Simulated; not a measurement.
Crystals of one structure type (rock salt) and one family of elements, relaxed and computed with plane-wave PAW PBE.

| crystal | V (Å³/atom) | B₀ by P(V) fit (GPa) |
|---|---|---|
| TaC | 11.20 | ? |
| NbC | 11.28 | 300 |
| VSi | 14.59 | 139 |
| NbSi | 17.05 | 150 |
| TaSi | 17.07 | 162 |

Problem. Fit a straight line to ln B₀ against ln V and predict the withheld value.

Solution. Least squares on the 4 shown rows: ln B₀ = -1.54 × ln V + (9.333), with a scatter of 16 %. For TaC this gives 274. The run itself gave 324, above the line by slightly more than the scatter.

Constructed cells (a structure type filled with these elements, in neither database checked): VSi, rock salt; NbSi, rock salt; TaSi, rock salt. Began spin-polarised and lost the moments: VSi, rock salt. All cells were relaxed under the symmetry of their starts (and spin orders); stability against distortions was not tested throughout. Rows with no word on spin ran without spin polarisation. Scalar-relativistic: spin–orbit coupling is off unless named, which matters more the heavier the elements.

Potentials: the later of the program's two PAW sets.
